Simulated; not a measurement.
Input file for the program:

Input:
```yaml
crystal:
  lattice:
    - [0.0, 2.7349208953, 2.7349208953]
    - [2.7349208953, 0.0, 2.7349208953]
    - [2.7349208953, 2.7349208953, 0.0]
  atoms:
    - { symbol: Si, position: [0.0, 0.0, 0.0] }
    - { symbol: Si, position: [0.25, 0.25, 0.25] }
kpoints:
  mp_grid: { grid: [9, 9, 9] }
basis: { xc_grid: 2 }
hamiltonian:
  xc: pbe
  pseudopotentials: { kind: paw }
scf:
  occupations: { method: gaussian, width: 0.01 }
relax:
  f_tol: 0.01
  max_steps: 60
  cell: { stress_tol: 0.008 }
output: { eigenvalues: true }
```

Output (shortened):

```
Pseudopotential: Si, paw, valence charge 4
Functional definition: PBE
Crystal: 2 atoms, lattice volume = 40.913 Å³
Basis set: ecut = 420 eV, 821 PW (Γ), exchange–correlation on 54×54×54 points (8 copies of the dense FFT grid, shifted against one another)
Bands: 8, of which v1, the nominal top of the filled ones, is band 4 counted from 1 (3 counted from 0)
Symmetry: 48 space group operations
Space group: Fd-3m (ITA 227), of the structure as read, at distance tolerance 3.4e-5 Å
k-points: 35 of 729
SCF iter   1: F=—  HF=-1271.618269 eV  |F-HF|=—  |Δ(HF+E_count)|=         —  Δρ=1.30e-3  dr2=4.42e-4  ethr=1.77e-3  ⟨swp⟩=6.1  Hψ=2535  notcnv=0
preconditioner: auto → none
SCF iter   2: F=—  HF=-1271.618648 eV  |F-HF|=—  |Δ(HF+E_count)|=   3.79e-4  Δρ=5.26e-4  dr2=6.51e-5  ethr=5.52e-6  ⟨swp⟩=2.1  Hψ=809  notcnv=0
SCF iter   3: F=—  HF=-1271.618700 eV  |F-HF|=—  |Δ(HF+E_count)|=   5.24e-5  Δρ=9.95e-5  dr2=2.52e-6  ethr=8.14e-7  ⟨swp⟩=2.0  Hψ=421  notcnv=0
iter 4 did not close the SCF: its close was put off for the readings that it lacked (scf_convergence_deferred on its scf_iter line)
SCF iter   4: F=-1271.618702 eV  HF=-1271.618702 eV  |F-HF|=2.00e-8  |Δ(HF+E_count)|=   1.81e-6  Δρ=1.12e-5  dr2=3.07e-8  ethr=3.15e-8  ⟨swp⟩=2.0  Hψ=420  notcnv=0
iter 5 did not close the SCF: its close was put off for the readings that it lacked (scf_convergence_deferred on its scf_iter line)
SCF iter   5: F=-1271.618702 eV  HF=-1271.618702 eV  |F-HF|=2.49e-10  |Δ(HF+E_count)|=   2.44e-8  Δρ=8.92e-7  dr2=1.28e-10  ethr=3.83e-10  ⟨swp⟩=2.7  Hψ=419  notcnv=0
SCF iter   6: F=-1271.618702 eV  HF=-1271.618702 eV  |F-HF|=4.55e-13  |Δ(HF+E_count)|=  2.73e-10  Δρ=4.98e-8  dr2=7.52e-13  ethr=1.60e-12  ⟨swp⟩=1.0  Hψ=840  notcnv=0
SCF 1 converged in 6 iterations: F = -1271.618702 eV  dr2 = 7.52e-13
relax step   1: F+E_penalty+E_count = -1271.61870216 eV  Δ(F+E_penalty+E_count) = +0.000e0 eV  max|allowed force component| = 1.850e-17 eV/Å  Δτ_max = 0.0000 Å  P = +0.020 GPa  Ω = 40.913 Å³  (6 SCF iters, dr2 threshold 1.00e-7 eV, accepted)
Crystal: 2 atoms, lattice volume = 40.920 Å³
iter 1 solved again at ethr=6.74e-10 eV; its pass at ethr=3.10e-3 eV (dr2=5.39e-8 eV) is discarded
SCF iter   1: F=—  HF=-1271.618698 eV  |F-HF|=—  |Δ(HF+E_count)|=         —  Δρ=9.98e-6  dr2=5.64e-8  ethr=6.74e-10  ⟨swp⟩=2.2  Hψ=2552  notcnv=0
preconditioner: auto → none
SCF iter   2: F=—  HF=-1271.618702 eV  |F-HF|=—  |Δ(HF+E_count)|=   4.13e-6  Δρ=3.61e-6  dr2=6.73e-9  ethr=6.74e-10  ⟨swp⟩=2.0  Hψ=422  notcnv=0
SCF iter   3: F=-1271.618702 eV  HF=-1271.618702 eV  |F-HF|=5.71e-11  |Δ(HF+E_count)|=   1.08e-9  Δρ=5.21e-7  dr2=9.31e-11  ethr=1.22e-11  ⟨swp⟩=4.7  Hψ=877  notcnv=0
SCF 2 converged in 3 iterations: F = -1271.618702 eV  dr2 = 9.31e-11
relax step   2: F+E_penalty+E_count = -1271.61870175 eV  Δ(F+E_penalty+E_count) = +4.145e-7 eV  max|allowed force component| = 7.864e-17 eV/Å  Δτ_max = 0.0000 Å  P = +0.005 GPa  Ω = 40.920 Å³  energy of the carried Pulay correction = -9.433e-7 eV  (3 SCF …
Crystal: 2 atoms, lattice volume = 40.920 Å³
iter 1 solved again at ethr=8.55e-8 eV; its pass at ethr=3.10e-3 eV (dr2=6.84e-6 eV) is discarded
SCF iter   1: F=—  HF=-1271.618697 eV  |F-HF|=—  |Δ(HF+E_count)|=         —  Δρ=1.01e-6  dr2=2.93e-10  ethr=8.55e-8  ⟨swp⟩=3.1  Hψ=3467  notcnv=0
preconditioner: auto → none
SCF iter   2: F=—  HF=-1271.618702 eV  |F-HF|=—  |Δ(HF+E_count)|=   4.65e-6  Δρ=4.73e-7  dr2=4.54e-11  ethr=3.66e-12  ⟨swp⟩=3.4  Hψ=555  notcnv=0
SCF iter   3: F=—  HF=-1271.618702 eV  |F-HF|=—  |Δ(HF+E_count)|=  1.93e-11  Δρ=2.69e-7  dr2=1.36e-11  ethr=5.68e-13 (applied; sched 1.00e-12)  ⟨swp⟩=1.1  Hψ=290  notcnv=0
SCF iter   4: F=-1271.618702 eV  HF=-1271.618702 eV  |F-HF|=6.82e-13  |Δ(HF+E_count)|=  1.52e-11  Δρ=3.08e-8  dr2=2.76e-13  ethr=1.00e-12  ⟨swp⟩=3.7  Hψ=1150  notcnv=0
SCF 3 converged in 4 iterations: F = -1271.618702 eV  dr2 = 2.76e-13
relax step   3: F+E_penalty+E_count = -1271.61870175 eV  Δ(F+E_penalty+E_count) = -1.296e-11 eV  max|allowed force component| = 5.782e-17 eV/Å  Δτ_max = 0.0000 Å  P = +0.005 GPa  Ω = 40.920 Å³  stress off target by 4.64e-3 GPa  SCF on the basis re-selected at …
basis re-selected at this cell: Δ(F+E_penalty+E_count) = -1.296e-11 eV, ΔP = +0.000 GPa vs the last step
the relaxation is at rest under the 48 symmetry operations that the run kept from its start: a minimum is not shown …
SCF converged after 4 iterations
Stability not checked: this state was not tested for a lower state beside it, because too few of the mixer's solves of this state at the end of the SCF gave a …
Free energy (F): -1271.618702 eV
Harris-Foulkes:  -1271.618702 eV  (|F-HF|=6.82e-13)
Internal energy: -1271.618702 eV  (E = F + TS)
E sigma→0 (E₀):  -1271.618702 eV
Fermi energy:    6.315023 eV
--- Per-component energies (eV) ---
  E_band       = 8.020877
  E_kinetic    = 80.144085
  E_local      = -56.154125  (includes V_loc(G=0)·N_el)
  E_nonlocal   = 51.746938
  E_hartree    = 15.180849
  E_xc         = -110.121846
  E_vxc        = -93.153148  (∫ρ·V_xc dr)
  E_paw        = -1025.531018  (= ΣΔE_a)
  E_vpaw       = -4.924585  (= ΣTr[D̂ρ^β])
  E_aug_tail   = 0.000013  (compensation charges beyond the density's cutoff)
  E_ewald      = -226.883597
  E_smearing   =  0.000000  (= −TS)
  E_closure    = 0.000000  (closes the sum)
  Σ components = -1271.618702   (vs F -1271.618702, Δ=0.00e0)
  [band-id]    e_kinetic+e_local+e_nonlocal+2·e_hartree+e_vxc+e_vpaw+e_augmentation_tail = 8.020874   (vs E_band 8.020877, Δ=-2.98e-6)
--- Forces (eV/Å), atoms counted from 1 ---
  atom   1  Si     0.00000000     0.00000000     0.00000000
  atom   2  Si     0.00000000     0.00000000     0.00000000
  max |Σ_I F_I| component: 1.85e-17 eV/Å
--- Stress (GPa, compression-positive) ---
        0.004636       0.000000       0.000000
        0.000000       0.004636       0.000000
        0.000000       0.000000       0.004636
  P = ⅓ Tr σ = 0.0046 GPa (0.046 kbar)
--- Band table (eV; the first three rows and the last of 35) ---
  k-point 0: bands = ["-5.8095", "6.0039", "6.0039", "6.0039", "8.5555", "8.5555", "8.5555", "9.1200"]
  k-point 1: bands = ["-5.6510", "4.6632", "5.7714", "5.7714", "8.4857", "8.8978", "8.8978", "10.2820"]
  k-point 2: bands = ["-5.1855", "2.6139", "5.3543", "5.3543", "8.0607", "9.4222", "9.4222", "12.2642"]
  k-point 34: bands = ["-2.1742", "-1.0333", "2.0446", "2.6734", "9.8377", "9.9512", "10.5684", "12.3078"]
--- Relaxed structure (2 steps of the walk, 2 accepted, 1 SCFs on fresh bases) ---
  F+E_penalty+E_count = -1271.61870175 eV   max|allowed force component| = 5.782e-17 eV/Å   (the final SCF, on the basis selected at the relaxed cell)
  cell:  # Å, volume = 40.9202 Å³
    - [0.0, 2.7350758947455747, 2.7350758947455747]
    - [2.7350758947455747, 0.0, 2.7350758947455747]
    - [2.7350758947455747, 2.7350758947455747, 0.0]
  atoms:
    - { symbol: Si, position: [0.0, 0.0, 0.0] }
    - { symbol: Si, position: [0.25, 0.25, 0.25] }
```

Cost: around 4 core-seconds (rough) on shared cores.

Symmetry was held in the PBE relaxation.

Potentials: the later of the program's two PAW sets.

The program is a plane-wave DFT code.
